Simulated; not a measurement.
HfO$_{2}$ (P2_1/c), relaxed with r²SCAN (plane waves, PAW): a = 5.1142 Å, b = 5.1819 Å, c = 5.2959 Å, α = γ = 90.00°, β = 99.46°.

- gap (eV) = 4.60
- ΔH_f (eV/atom) = -3.77
- electron conductivity mass (mₑ) = 1.4

**Question.** The same phase is relaxed and computed with PBE in the same code. What are the cell and these values now?

**Answer.** a = 5.162 Å, b = 5.212 Å, c = 5.353 Å, α = 90.00°, β = 99.66°, γ = 90.00°.

- gap (eV) = 4.04
- ΔH_f (eV/atom) = -3.44
- electron conductivity mass (mₑ) = 1.5

All cells were relaxed under the symmetry of their starts (and spin orders); stability against distortions was not tested throughout. Rows with no word on spin ran without spin polarisation. Spin–orbit coupling is left out wherever it is not named.

Potentials: the earlier of the program's two PAW sets.

The program is a plane-wave DFT code.

Formation energies count from the lowest solids of the elements computed at the same level, not from gases.
